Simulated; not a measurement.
NiBi (NiAs type)

```cif
data_Bi2Ni2
_chemical_formula_sum 'Ni2 Bi2'
_space_group_name_H-M_alt 'P63/mmc'
_space_group_IT_number 194
_space_group_name_Hall '-P 6c 2c'
_cell_length_a 4.11486
_cell_length_b 4.11486
_cell_length_c 5.24530
_cell_angle_alpha 90.000
_cell_angle_beta 90.000
_cell_angle_gamma 120.000
loop_
_atom_site_label
_atom_site_type_symbol
_atom_site_symmetry_multiplicity
_atom_site_Wyckoff_symbol
_atom_site_fract_x
_atom_site_fract_y
_atom_site_fract_z
_atom_site_occupancy
Ni1 Ni 2 a 0.00000 0.00000 0.00000 1
Bi1 Bi 2 c 0.33333 0.66667 0.25000 1
```

This relaxed cell (volume V₀) is scaled evenly in all directions, its shape held. Symmetry pins the atoms to their sites.

The numbers are results of r2SCAN (plane waves to 500 eV, PAW, scalar-relativistic), not measurements. k mesh 13×13×9 (Γ-centred), Fermi-Dirac smearing 0.05 eV. Energies are smeared free energies. With the shape held, the modulus is that of even scaling; a crystal free to change shape is softer. NiBi is run without spin polarisation. NiBi was relaxed with its symmetry unable to fall. Spin-orbit coupling is left out, though Bi is heavy. This structure of NiBi comes from the Materials Project and wasn't matched to a measured cell, so whether it has been observed is unchecked. ΔE is measured from the relaxed starting cell. The last digit holds for this mesh only.

| V (Å³/atom) | ΔE (meV/atom) |
|---|---|
| 16.152 | 219.8 |
| 16.767 | 130.6 |
| 17.383 | 68.4 |
| 17.998 | 28.4 |
| 18.613 | 6.6 |
| 19.229 | 0.0 |
| 19.844 | 5.8 |
| 20.459 | 21.9 |
| 21.075 | 46.6 |
| 21.690 | 78.5 |
| 22.305 | 116.3 |

Question: What is the fitted pressure derivative B₀′?

Answer: 4.9.

Question: What bulk modulus at fixed cell shape B₀ follows from a third-order Birch-Murnaghan fit?

Answer: 101 GPa. Check by three points about V = 19.229 Å³/atom, step 1.231: d²E/dV² ≈ (28 − 2·0 + 22) meV / 1.231² = 0.0330 eV/Å⁶, and V·d²E/dV² × 160.2 = 102 GPa.

(A scan under strain: stresses follow from slopes of the energy per volume, elastic moduli from its curvatures.)
